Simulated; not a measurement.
# MoS2: computed property card

MoS₂:
```yaml
crystal:
  lattice:
    - [1.56318, 0.90250, 5.99107]
    - [-1.56318, 0.90250, 5.99107]
    - [0.00000, -1.80501, 5.99107]
  atoms:
    - { symbol: Mo, position: [0.99976, 0.99976, 0.99976] }
    - { symbol: S, position: [0.41948, 0.41948, 0.41948] }
    - { symbol: S, position: [0.24678, 0.24678, 0.24678] }
```

Space group R3m (No. 160); conventional cell a = b = 3.126 Å, c = 17.973 Å, α = β = 90.00°, γ = 120.00°.

Method: plane-wave PAW LDA. Geometry: relaxed at this level of theory. Other levels are named where they apply.

Cell and energy:

```yaml
volume_per_atom: 16.90 Å³
density: 5.24 g/cm³
Formation energy from the elements (no fitted shifts): -1.01 eV/atom
```

Electronic structure:

```yaml
band_gap: 0.70 eV (indirect)
valence_band_maximum: at T
conduction_band_minimum: on the Γ–S0 line, 54 % of the way from Γ (k = 0.000, 0.185, -0.185 in fractions of the reciprocal vectors) (6 equivalent valleys)
smallest_direct_gap_on_the_standard_path: 1.84 eV
electron_effective_mass: 0.46, 0.58, 0.73 mₑ (principal values)
hole_effective_mass: 0.62, 0.62, 0.93 mₑ (principal values)
```

Mechanics:

```yaml
Elastic constants (relaxed ions, GPa): C11 = 245, C12 = 61.6, C13 = 16.3, C14 = 5.0, C33 = 46.2, C44 = 22.0
mechanical_stability: stable (all eigenvalues of C positive)
hill_bulk_and_shear_moduli: 60.7 and 45.0 GPa
Young's modulus: 108 GPa
Poisson's ratio: 0.20
debye_temperature_from_the_elastic_constants: 375 K
Piezoelectric stress constants (proper, relaxed ions, C/m²): e15 = e24 = 0.05, e16 = e21 = 0.62, e22 = -0.62, e33 = 0.16
```

Dielectric response:

```yaml
Electronic dielectric constant ε∞ (DFPT): 15.7 (xx = yy), 7.75 (zz)
Static dielectric constant ε0 (ions relaxed, cell fixed): 15.9 (xx = yy), 7.84 (zz)
Born charges (a third of the trace): Mo -1.05, S +0.49 to +0.56 e
```

Phonons:

```yaml
Highest zone-centre frequency (without LO–TO term): 470 cm⁻¹
zone_centre_stability: no imaginary mode at Γ
```

Symmetry was held in the LDA relaxation. The run is not spin-polarised. A crystal of weakly bound layers computed without a dispersion correction: the cell and the soft elastic constants depend strongly on that. Signs of piezoelectric constants follow the polarity of the cell as given. The references are the lowest solids computed at this level, not always the standard phases. Spin–orbit coupling is left out wherever it is not named.

Potentials: the earlier of the program's two PAW sets. The files were generated under PBE; for other functionals the program regenerates the frozen cores, and for LDA and PBEsol the local potential too.
